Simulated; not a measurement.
One crystal and one scan (energy over volume and axial ratio) at two levels, PBE (plane waves to 420 eV, PAW, scalar-relativistic) and PBEsol (plane waves to 420 eV, PAW, scalar-relativistic), each from its own relaxed cell and on its own mesh.

The crystal is SnS (rock salt); volume and axial ratio are varied about the relaxed values (subscript 0).

The energy includes the smearing's −TS. SnS was relaxed with its symmetry unable to fall. The relaxation of SnS began in P3_121 and ended in rock salt, Fm-3m. This is one of several known forms of SnS; the measured ambient cells at hand have space group No. 62. As the smearing reaches across the gap at some points, the response to shear is sensitive to the k mesh, so small differences along c/a are uncertain. Both scans cover V/V₀ from 0.960 to 1.040 and (c/a)/(c/a)₀ from 0.920 to 1.080.

```json
[
 {"quantity": "Lattice constant a (Å)", "run 1": "5.849", "run 2": "5.744"},
 {"quantity": "Shear modulus C′ = (C11 − C12)/2 (fit, atoms clamped) (GPa)", "run 1": "57", "run 2": "69"}
]
```

Problem. Which run is which level?

Solution. Run 1 is PBE, run 2 is PBEsol. PBE gives the higher value for: lattice constant a. PBE gives the lower value for: shear modulus C′.

(Under strain, the slope of the energy per volume gives the stress and its curvature an elastic modulus.)
